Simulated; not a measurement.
Formation energies at 0 K from DFT-PBE with PAW potentials, against the elements in the same set-up, with no fitted corrections:

```
phase                                        ΔH_f (eV/atom)
-------------------------------------------  --------------
GePt3, Fm-3m (Ge on 4a, Pt on 4b, Pt on 8c)          -0.087
Ge2Pt, Pnnm (Ge on 4g, Pt on 2a)                     -0.342
Ge2Pt3, Pnma (Pearson symbol oP40)                   -0.428
Ge3Pt2, Pnma (Pearson symbol oP20)                   -0.414
```

Is GePt, Pnma (Ge on 4c, Pt on 4c) stable against these phases and the elements? Estimate its formation energy too.

Its ΔH_f is -0.469 eV/atom. The lowest competing mixture is 0.50 Ge3Pt2 + 0.50 Ge2Pt3 (fractions of atoms) at -0.421 eV/atom, so it lies 48 meV/atom below it and is stable within this set. The full set behind this holds at least three quarters of the ordered compounds of these elements in the selection from the Crystallography Open Database that was checked; others could change the result.

Constructed cells (a structure type filled with these elements, in neither database checked): GePt3, Fm-3m (Ge on 4a, Pt on 4b, Pt on 8c). Standing as an ambient phase not checked: Ge2Pt, Pnnm (Ge on 4g, Pt on 2a); Ge2Pt3, Pnma (Pearson symbol oP40); Ge3Pt2, Pnma (Pearson symbol oP20). All cells were relaxed under the symmetry of their starts (and spin orders); stability against distortions was not tested throughout. Rows with no word on spin ran without spin polarisation. Scalar-relativistic: spin–orbit coupling is off unless named, which matters more the heavier the elements.

Potentials: the later of the program's two PAW sets.

Formation energies count from the lowest solids of the elements computed at the same level, not from gases.
